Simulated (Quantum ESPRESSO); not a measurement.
**Band energies of Cd₂TeSe**

```
CELL_PARAMETERS angstrom
      4.45345     0.00000     0.00000
      0.00000     4.45345     0.00000
      0.00000     0.00000     6.26273
ATOMIC_POSITIONS crystal
  Se 0.50000 0.50000 0.00000
  Cd 0.50000 0.00000 0.76741
  Cd 0.00000 0.50000 0.23259
  Te 0.00000 0.00000 0.50000
```

PBE (stringent potentials; Quantum ESPRESSO, PseudoDojo norm-conserving, 120 Ry, without SOC); path ΓXMΓZRAZ,XR,MA; energies in eV from the valence-band maximum.

```
k (1/Å)  point  band 40  band 41  band 42  band 43  band 44  band 45  band 46  band 47
-------  -----  -------  -------  -------  -------  -------  -------  -------  -------
0.00         Γ    -1.98    -1.98    -0.07     0.00     0.00     0.52     2.91     3.09
0.35              -2.66    -2.01    -1.69    -0.79    -0.15     2.13     3.31     4.54
0.71         X    -3.68    -2.15    -2.12    -1.23    -0.47     3.07     3.66     5.01
1.06              -3.87    -2.07    -1.96    -1.85    -1.43     3.59     3.59     3.84
1.41         M    -4.27    -2.09    -1.89    -1.89    -1.70     2.72     2.88     3.13
1.52              -4.16    -2.10    -1.93    -1.84    -1.70     2.79     2.98     3.17
1.85              -3.00    -2.36    -2.18    -1.25    -1.21     3.17     3.41     4.46
2.19              -2.16    -2.15    -1.07    -0.35    -0.30     1.63     3.52     3.58
2.41         Γ    -1.98    -1.98    -0.07     0.00     0.00     0.52     2.91     3.09
2.53              -1.93    -1.93    -0.60    -0.09    -0.09     1.08     2.95     3.15
2.91         Z    -2.47    -1.49    -1.49    -0.75    -0.75     3.01     3.11     3.56
3.01              -2.56    -1.47    -1.47    -0.80    -0.74     3.01     3.16     3.67
3.31              -3.61    -1.32    -1.15    -0.92    -0.56     2.33     2.88     5.08
3.62         R    -4.34    -1.21    -0.86    -0.77    -0.43     1.64     2.43     5.60
3.92              -4.19    -2.14    -1.62    -1.21    -1.13     2.83     3.59     5.01
4.32         A    -4.15    -2.35    -2.32    -2.32    -2.16     4.47     4.47     4.66
4.59              -3.99    -2.62    -2.39    -1.45    -1.45     3.65     3.99     5.04
4.87              -3.46    -2.25    -1.86    -0.88    -0.68     3.14     3.48     5.27
5.14              -2.72    -1.65    -1.31    -0.96    -0.66     3.09     3.21     3.96
5.32         Z    -2.47    -1.49    -1.49    -0.75    -0.75     3.01     3.11     3.56
5.32         X    -3.68    -2.15    -2.12    -1.23    -0.47     3.07     3.66     5.01
5.42              -3.77    -2.01    -1.97    -1.23    -0.46     2.93     3.54     5.03
5.72              -4.29    -1.22    -0.99    -0.90    -0.43     1.79     2.55     5.60
5.82         R    -4.34    -1.21    -0.86    -0.77    -0.43     1.64     2.43     5.60
5.82         M    -4.27    -2.09    -1.89    -1.89    -1.70     2.72     2.88     3.13
5.92              -4.26    -2.12    -1.93    -1.93    -1.75     2.86     2.98     3.23
6.32         A    -4.15    -2.35    -2.32    -2.32    -2.16     4.47     4.47     4.66
```

The PBE gap is direct, 0.52 eV at Γ.

Without spin-orbit coupling, band edges of such heavy elements can be off by tenths of an eV.

Geometry relaxed with PBEsol.

The structure is a Materials Project entry; no match was found in the copy of COD used, and its stability was not checked.
